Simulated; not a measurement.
**Ga2PbS4: reading a single point**

```
CELL_PARAMETERS angstrom
3.30678 -0.00289 5.28862
0.00256 9.93262 -0.00703
-2.93118 -0.00450 5.29055
ATOMIC_POSITIONS crystal
Pb 0.05394 0.25007 0.96823
Pb 0.94815 0.74815 0.02110
Ga 0.34657 0.05752 0.36470
Ga 0.66409 0.95069 0.70914
Ga 0.65841 0.55362 0.71342
Ga 0.33617 0.45385 0.37846
S 0.37107 0.05164 0.99662
S 0.36248 0.44503 0.00605
S 0.99771 0.00006 0.67647
S 0.00110 0.50681 0.65949
S 0.64245 0.83720 0.36341
S 0.65273 0.55897 0.35664
S 0.61772 0.74945 0.87123
S 0.39354 0.25234 0.47560
```

The numbers come from plane-wave PAW DFT: PBE, no spin polarisation, 420 eV, 4×2×4 Γ-centred k points, fermi-dirac occupations (width 0.1 eV). Nothing was relaxed.

Stress: The pressure is 16.1 GPa (compression positive), so with the atoms held at these fractions the cell would first expand; the forces are large, so a full relaxation may end otherwise. The principal stresses 11.5, 14.8, 22.0 GPa differ, so its shape would change too.
Formation energy: -0.15 eV an atom against the elements' usual phases (free molecules for gases, crystals otherwise, with no correction for O₂ or N₂), so it is bound against them; other compounds may still compete. Relaxing would lower it.
Electronic structure: The gap is 1.49 eV, direct at the points sampled. A semilocal functional usually gives too small a gap.
Band edges: Within 0.7 eV of the edges, the states project mainly on S p (83 %) below the gap and on S p (25 %), Pb p (22 %) and Ga s (20 %) above it.
Forces: The largest is on S11: 9.40 eV/Å, components (-7.18, 6.07, 0.12). It makes 163° with the line to a nearest neighbour, Pb2 at 2.21 Å, pointing away from it.

Origin: a cell with some sites substituted, so it need not be a known compound. Caveats: no spin-orbit coupling, which can shift this gap by tenths of an eV; atoms or cell far from equilibrium.

Cost: the run behind this (14 atoms in its input) took 1.8 min of wall time on 2 threads (processor not recorded). The program was a development build.
